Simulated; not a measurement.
**Property card for two-dimensional Ru**

Ru:
```
Ru
1.0
    3.52110     0.00000     0.00000
   -1.76055     3.04937     0.00000
    0.00000     0.00000    28.00000
Ru
2
Direct
  0.33333   0.66667   0.48121
  0.66667   0.33333   0.51879
```
The run is spin-polarised; directions of the spins, atom by atom: ↑ ↑.
Free-standing layer in the xy plane with vacuum along z and no interaction between images.

Method: r²SCAN+D4 in a plane-wave PAW code. Lattice and atoms are relaxed at this level; other levels are named.

**Structure**

```json
{
 "In-plane lattice": "a = 3.521 Å",
 "distance_between_the_outermost_nuclei": "1.05 Å"
}
```

**Electronic structure**

```json
{
  "electronic_character": "metallic",
  "work_function": "4.42 eV"
}
```

**Magnetism**

```json
{
  "magnetic_order": "ferromagnetic",
  "net_moment": "0.78 μB per atom"
}
```

Space group P-3m1 (buckled honeycomb). The layer was typed in or built on a layer type; whether it exists free-standing was not checked. The r²SCAN+D4 relaxation kept the symmetry of its start; its stability against distortions is not shown here. The final state is ferromagnetic. A start with antiparallel moments on the two atoms lost them and ended non-magnetic, higher in energy. The ferromagnetic state is still not a proven ground state. Other orbital occupations within this spin state were not tried. The pairwise dispersion correction was not fitted to metals.

Potentials: the later of the program's two PAW sets.
